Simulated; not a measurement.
# A decomposition energy, worked out: Ba2Te2H

The calculation used an electronic-structure code, DFT PBE, scalar-relativistic, plane waves, PAW. All cells share a 420 eV cutoff and Γ-centred k meshes spaced at most about 0.3 Å⁻¹ (about 0.25 or finer for metals, 2π included). No spin polarisation.

Energies over the elements count from the elements' standard structures at the same level (H₂ as a molecule), with no fitted energy shifts.

Temperature and zero-point effects are left out. These runs have no spin–orbit coupling, which can matter for Te. In Ba2Te2H P-4m2 an odd number of electrons in the primitive cell allows no gap without spin; a larger cell or a magnetic state could open one. The reference form of Te is held partly by dispersion forces, which this level lacks. With hydrogen, zero-point motion can shift formation energies by some tens of meV/atom.

A trial structure of Ba2Te2H (reached from: ordered mixture with vacancies on the anion sites of fluorite; relaxed: space group P-4m2 (No. 115), a = 6.234 Å, c = 5.093 Å) has a formation energy of -0.999 eV/atom. At its composition the lowest mixture among the elements and 4 reference phases computed alike (others may be missing) consists of these:

| phase | source | ΔE_f (eV/atom) |
| --- | --- | --- |
| H2 (gas) | element | 0.000 |
| BaTe (Fm-3m) | COD | -1.820 |

Problem. Write the balanced decomposition and find its energy per atom, per formula unit and per mole of formula units.

Solution. Balancing Ba, Te and H gives 2 Ba2Te2H → H2 + 4 BaTe. The left side holds 10 atoms, and the products take 2/10 (H2) and 8/10 (BaTe) of them. The mixture therefore lies at 2/10 × (0.000) + 8/10 × (-1.820) = -1.456 eV/atom. The reaction energy is -1.456 − (-0.999) = -0.457 eV/atom. Times 5 atoms that is -2.285 eV per Ba2Te2H, and times 96.485 it is -220 kJ per mole of Ba2Te2H. Decomposition is downhill, so the trial structure is unstable against this mixture. Entropy of the gas would favour the products further at finite temperature.
